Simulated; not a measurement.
**Question.** GaCo (CsCl type, space group No. 221) is relaxed with plane-wave PAW PBE. What lattice parameters of the conventional cell result?

**Answer.** a = 2.882 Å.

Space group Pm-3m (CsCl type). Symmetry was held in the PBE relaxation. The workflow began spin-polarised and lost its moments. The cell computed holds one magnetic atom, so no antiferromagnetic order was within reach.

Potentials: the earlier of the program's two PAW sets.
